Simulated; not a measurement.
CaCu2S2:
Space group P-3m1 (No. 164); a = 3.922 Å, b = 3.922 Å, c = 6.534 Å, α = 90.00°, β = 90.00°, γ = 120.00°

```json
[
 {"atom": "Cu", "site": "2d", "symmetry": "3m.", "x": "0.3333", "y": "0.6667", "z": "0.3729"},
 {"atom": "Ca", "site": "1a", "symmetry": "-3m.", "x": "0.0000", "y": "0.0000", "z": "0.0000"},
 {"atom": "S", "site": "2d", "symmetry": "3m.", "x": "0.6667", "y": "0.3333", "z": "0.2585"}
]
```

Relaxed at zero pressure with PBE in a plane-wave PAW code.

Problem. The volume is lowered by 9 % and shape and atoms relax at that volume. What pressure results, and how do the axes share the change?

Solution. 8.9 GPa; a -3.0 %, b -3.0 %, c -3.2 %; the energy rises by 40 meV/atom.

Problem. The gap sampled on the k-mesh is 1.07 eV before. And after?

Solution. 1.48 eV.

Problem. Give the new structure.

Solution. 
Space group P-3m1 (No. 164); a = 3.803 Å, b = 3.803 Å, c = 6.321 Å, α = 90.00°, β = 90.00°, γ = 120.00°

```tsv
atom	site	symmetry	x	y	z
Cu	2d	3m.	0.3333	0.6667	0.3718
Ca	1a	-3m.	0.0000	0.0000	0.0000
S	2d	3m.	0.6667	0.3333	0.2555
```

The phase is kept; no other phase was compared at this pressure.

The workflow started from an entry of the Crystallography Open Database (COD, 293 K). Its standing as an ambient phase is unchecked. The cell was relaxed with PBE under the symmetry of its start; whether a distortion lowers the energy is not shown. The run is not spin-polarised.

Potentials: the later of the program's two PAW sets.
